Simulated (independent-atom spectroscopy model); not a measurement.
**ErBiW₂O₉: photoelectron survey**

Material: ErBiW₂O₉, density 8.009 g/cm³ (from a DFT-relaxed cell). Peak areas are calculated for a homogeneous solid (computed cross sections, dipole angular factors, TPP-2M paths, tabulated binding energies of the elements, no chemical shifts). The TPP-2M gap parameter is set to 0, which shortens the paths if the solid is an insulator. At this photon energy non-dipole terms are ignored and TPP-2M is extrapolated. Listed are full shells bound by more than 14 eV, with kinetic energy above 150 eV and area above 1 % of the strongest (a doublet is listed only if both partners pass the cuts on binding and kinetic energy, and then whole if its stronger partner passes 1 %); Auger lines and the 2s levels of N, O and F are left out, and shallow levels are bands in real solids.

Conditions: photon energy 9251.7 eV, 54.7° between source and analyser.

```tsv
binding energy (eV)	assignment	relative intensity
23.8	Bi 5d5/2	2.0
24.7	Er 5p3/2	1.3
26.9	Bi 5d3/2	1.6
31.4	Er 5p1/2	0.80
31.4	W 4f7/2	1.0
33.6	W 4f5/2	0.84
36.8	W 5p3/2	4.1
45.3	W 5p1/2	2.6
50.6	Er 5s	1.0
75.6	W 5s	2.9
92.6	Bi 5p3/2	4.2
119.0	Bi 5p1/2	2.5
157.0	Bi 4f7/2	1.8
159.3	Bi 5s	2.4
162.3	Bi 4f5/2	1.5
167.6	Er 4d	7.9
243.5	W 4d5/2	15.0
255.9	W 4d3/2	11.4
320.2	Er 4p3/2	9.9
366.2	Er 4p1/2	5.9
423.6	W 4p3/2	27.1
440.1	Bi 4d5/2	14.7
449.8	Er 4s	6.1
464.0	Bi 4d3/2	11.4
490.4	W 4p1/2	16.2
532.0	O 1s	11.0
594.1	W 4s	15.1
678.8	Bi 4p3/2	20.5
805.2	Bi 4p1/2	11.8
939.0	Bi 4s	9.8
1409.0	Er 3d5/2	20.6
1453.0	Er 3d3/2	15.4
1809.0	W 3d5/2	65.1
1812.0	Er 3p3/2	39.5
1872.0	W 3d3/2	49.1
2006.0	Er 3p1/2	22.7
2206.0	Er 3s	20.3
2281.0	W 3p3/2	100.0
2575.0	W 3p1/2	56.3
2580.0	Bi 3d5/2	56.5
2688.0	Bi 3d3/2	42.9
2820.0	W 3s	45.1
3177.0	Bi 3p3/2	64.3
3696.0	Bi 3p1/2	33.5
3999.0	Bi 3s	23.5
```

Question: How do the shares of the listed intensity compare with the atomic fractions?

Answer: W: 46.8 % of the intensity, 15.4 % of the atoms; Bi: 34.7 % of the intensity, 7.7 % of the atoms; Er: 17.2 % of the intensity, 7.7 % of the atoms; O: 1.3 % of the intensity, 69.2 % of the atoms. Subshell cross sections and mean free paths differ from peak to peak.
